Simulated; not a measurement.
The following input was run with an electronic-structure code.

```yaml
crystal:
  lattice:
    - [4.0323965821, 0.10873992, -0.10873992]
    - [0.10873992, 3.6825005221, -0.0887180899]
    - [-0.10873992, -0.0887180899, 3.6825005221]
  atoms:
    - { symbol: Ti, position: [0.0, 0.0, 0.0] }
    - { symbol: Os, position: [0.5, 0.5, 0.0] }
    - { symbol: Os, position: [0.5, 0.0, 0.5] }
    - { symbol: Os, position: [0.0, 0.5, 0.5] }
basis:
  ecutwfc: 420
kpoints:
  mp_grid: { grid: [10, 10, 10] }
hamiltonian:
  xc: pbesol
scf:
  occupations: { method: gaussian, width: 0.1 }
output:
  forces: true
  stress: true
  eigenvalues: true
  populations: true
```

It can be run as
```bash
dft run input.yaml --threads 1 --pin off --backend cpu --events-out ev --progress --plain --runs-dir out  # memory cap (--max-ram) not shown
```

Computed with an electronic-structure code, DFT PBEsol, scalar-relativistic, plane waves, PAW.

Abridged output (final results; tables in files aren't shown):

```
SCF 1 converged in 6 iterations: F = -36226.930547 eV  dr2 = 1.53e-8
SCF converged after 6 iterations
Free energy (F): -36226.930547 eV
Harris-Foulkes:  -36226.930547 eV  (|F-HF|=1.06e-8)
Internal energy: -36226.906955 eV  (E = F + TS)
E sigma→0 (E₀):  -36226.918751 eV
Entropy (-TS):   -0.023593 eV (-5.898 meV/atom)
Fermi energy:    23.941046 eV
--- Per-component energies (eV) ---
  E_band       = -300.244811
  E_kinetic    = 1972.020221
  E_local      = -3057.743103  (includes V_loc(G=0)·N_el)
  E_nonlocal   = 14.595655
  E_hartree    = 1279.192671
  E_xc         = -896.893861
  E_vxc        = -978.769763  (∫ρ·V_xc dr)
  E_paw        = -27663.794170  (= ΣΔE_a)
  E_vpaw       = -808.735622  (= ΣTr[D̂ρ^β])
  E_aug_tail   = -0.000101  (compensation charges beyond the density's cutoff)
  E_ewald      = -7875.167450
  E_core_change = 0.883183  (= ΣΔE_core)
  E_smearing   = -0.023593  (= −TS)
--- Forces (eV/Å), atoms counted from 1 ---
  atom   1  Ti     0.00000000     0.00000000     0.00000000
  atom   2  Os     0.00000000     0.00000000     0.00000000
  atom   3  Os     0.00000000     0.00000000     0.00000000
  atom   4  Os     0.00000000     0.00000000     0.00000000
--- Stress (GPa, compression-positive) ---
        3.749150     -11.056173      11.056173
      -11.056171      25.424777      10.985628
       11.056171      10.985628      25.424777
  P = ⅓ Tr σ = 18.1996 GPa (181.996 kbar)
--- Band table (eV; the first three rows and the last of 282) ---
  k-point 0: bands = ["-62.0978", "-61.9720", "-61.8726", "-32.1322", "-22.1119", "-21.8584", "-21.8464", "-21.4139", "-21.3332", "-21.2206", "-21.1909", "-21.0232", "-21.0190", "-8.5584", "-8.5392", "-8.5222", "14.0207", "16.7586", "17.3333", "17.6065", "17.7593", "17.9524", "17.9776", "21.1413", "22.4182", "22.9546", "24.2220", "25.7503", "25.8489", "26.4891", "26.8807", "27.4771", "27.7702", "27.7729", "27.7900", "27.7920"]
  k-point 1: bands = ["-62.0946", "-61.9748", "-61.8729", "-32.1325", "-22.0896", "-21.8463", "-21.8326", "-21.4154", "-21.3370", "-21.2271", "-21.2003", "-21.0456", "-21.0309", "-8.5609", "-8.5462", "-8.5257", "14.1888", "16.8831", "17.4683", "17.7046", "17.8564", "18.0547", "18.0706", "21.2107", "22.3980", "22.8865", "24.2273", "25.0645", "25.5892", "26.3519", "26.5934", "26.8665", "27.2448", "27.3983", "27.6733", "27.7467"]
  k-point 2: bands = ["-62.0854", "-61.9832", "-61.8736", "-32.1333", "-22.0254", "-21.8130", "-21.7915", "-21.4207", "-21.3500", "-21.2495", "-21.2255", "-21.1173", "-21.0510", "-8.5720", "-8.5616", "-8.5332", "14.6747", "17.2327", "17.7845", "18.0414", "18.1248", "18.3079", "18.4174", "21.3601", "22.2425", "22.7980", "23.9495", "24.1813", "25.0575", "25.1809", "25.6874", "26.0521", "26.7101", "27.1033", "27.2808", "27.4019"]
  k-point 281: bands = ["-62.0488", "-62.0118", "-61.8799", "-32.1283", "-22.2923", "-21.9341", "-21.7202", "-21.6992", "-21.2455", "-21.1599", "-21.0555", "-21.0336", "-20.9824", "-8.5713", "-8.5564", "-8.5331", "16.7558", "17.0658", "17.1725", "17.6685", "20.0980", "20.5462", "21.2986", "21.9538", "22.0416", "22.6472", "22.7548", "23.5143", "23.6792", "24.5010", "24.8752", "24.9083", "26.1810", "26.5866", "27.3730", "27.4784"]
--- Löwdin populations: 4 sites ---
  site symbol q [e]
     0     Ti     11.8134
     1     Os     15.8549
     2     Os     15.8549
     3     Os     15.8897
  spilling = 0.009786 (of n_electrons = 60.000000)
```

The calculation finished and met its thresholds.

Spin–orbit coupling is left out, which can shift energies with elements as heavy as these. Spin polarisation was left out, and a magnetic state may lie lower.

Cost: the PBEsol single point behind this (4 atoms in its input) needed 59 s of wall time on one thread (processor not recorded). The program was a development build.
